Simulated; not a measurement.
# Structure search for HgH₂

Method: DFT PBE, scalar-relativistic, plane waves, PAW. All cells share a 420 eV cutoff and Γ-centred k meshes spaced at most about 0.3 Å⁻¹ (about 0.25 or finer for metals, 2π included). No spin polarisation.

Formation energies are uncorrected and refer to the elements' standard structures at the same level (H₂ as a molecule). The references include crystalline Hg.

Temperature and zero-point effects are left out. Larger cells and other orderings weren't all tried, so the list isn't exhaustive. Weakly bound directions are ill-defined at this level, which has no dispersion term (P4/nmm), and this can change margins and order among such cells. Spin–orbit coupling, which can matter for Hg, is left out. With hydrogen, zero-point motion can shift formation energies by some tens of meV/atom.

Invented guesses were relaxed alike, and ends that match in structure were merged. ΔE counts from the first row. Coordination counts H atoms around Hg (those within 1.25 times the shortest such distance or 1.15 times the sum of covalent radii). The ends were matched against large subsets of the Crystallography Open Database and the Materials Project, so a missing match doesn't prove that a structure is unreported.

```tsv
#	reached from	type and space group	atoms	Å³/atom	coordination	ΔE (meV/atom)	gap on mesh (eV)	in databases
1	random cell	P4/mmm (No. 123)	3	15.5	Hg 4	0	0.00	no match
2	cuprite type (Pn-3m)	anti-cuprite, Pn-3m (No. 224)	6	13.6	Hg 4	27	0.00	no match
3	Cu2Sb type (P4/nmm)	P4/nmm (No. 129)	6	17.4	Hg 1	117	0.00	no match
```

The lowest: Space group P4/mmm (No. 123), tetragonal, a = 3.736 Å, c = 3.331 Å. Hg is surrounded by 4 H at 1.87 Å; H has 2 Hg at 1.87 Å. Its energy over the elements is +0.43 eV/atom. A positive value: parting into the elements would lower its energy. An observed structure of this formula, if there is one, may be missing.

```
Hg H
1.0
     3.73628    0.00000    0.00000
     0.00000    3.73628    0.00000
     0.00000    0.00000    3.33142
Hg H
1 2
Direct
  0.50000 0.50000 0.50000
  0.50000 0.00000 0.50000
  0.00000 0.50000 0.50000
```

The second: Space group Pn-3m (No. 224), cubic, a = 4.338 Å. Hg has 4 H at 1.88 Å; H is surrounded by 2 Hg at 1.88 Å. Counting H atoms around Hg, the first and the second both have Hg 4. Cells relaxed within their symmetry can be saddle points. Some candidate types were left out of the draw beforehand, so a known form may be missing.
